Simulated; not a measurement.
ZnInGaO4:
```
ZnInGaO4
1.0
    1.65523     0.95565     8.58873
   -1.65523     0.95565     8.58873
    0.00000    -1.91130     8.58873
In Ga Zn O
1 1 1 4
Cartesian
  0.00000   0.00000  25.68704
  0.00000   0.00000   5.48541
  0.00000   0.00000  20.12995
  0.00000   0.00000   3.51757
  0.00000   0.00000  22.64782
  0.00000   0.00000   7.43695
  0.00000   0.00000  18.16008
```

Relaxed with r²SCAN. Special points in fractions of this cell's reciprocal vectors: Γ (0.000, 0.000, 0.000); T (0.500, 0.500, 0.500); H2 (0.825, 0.175, 0.500); H0 (0.500, -0.175, 0.175); L (0.500, 0.000, 0.000); S0 (0.337, -0.337, 0.000); S2 (0.663, 0.000, 0.337); F (0.500, 0.000, 0.500).

### Question
List the band energies nearest the valence-band maximum at these points for DFT-r²SCAN with spin–orbit coupling with PAW potentials.

### Answer
In eV from the valence-band maximum; about four levels below and three above (degenerate sets whole), none deeper than 8.9 eV; points with the same levels are listed once.

```json
[
 {"k": "Γ", "below": "-0.05 -0.05 0.00 0.00", "above": "1.74 1.74 4.93 4.93"},
 {"k": "T", "below": "-0.05 -0.05 0.00 0.00", "above": "3.08 3.08 3.39 3.39"},
 {"k": "H2", "below": "-0.80 -0.78 -0.48 -0.48", "above": "7.21 7.21 8.42"},
 {"k": "L", "below": "-0.62 -0.62 -0.37 -0.37", "above": "5.89 5.89 6.68 6.68"},
 {"k": "S0", "below": "-0.80 -0.79 -0.48 -0.48", "above": "7.22 7.22 8.43"},
 {"k": "F", "below": "-0.90 -0.90 -0.54 -0.54", "above": "6.02 6.02 6.53 6.53"}
]
```

Space group R3m. The cell is an ordered model, with Ga and Zn each in layers of their own; in the real crystal they share these sites in a disordered way. The r²SCAN relaxation kept the symmetry of its start.

Potentials: the later of the program's two PAW sets.
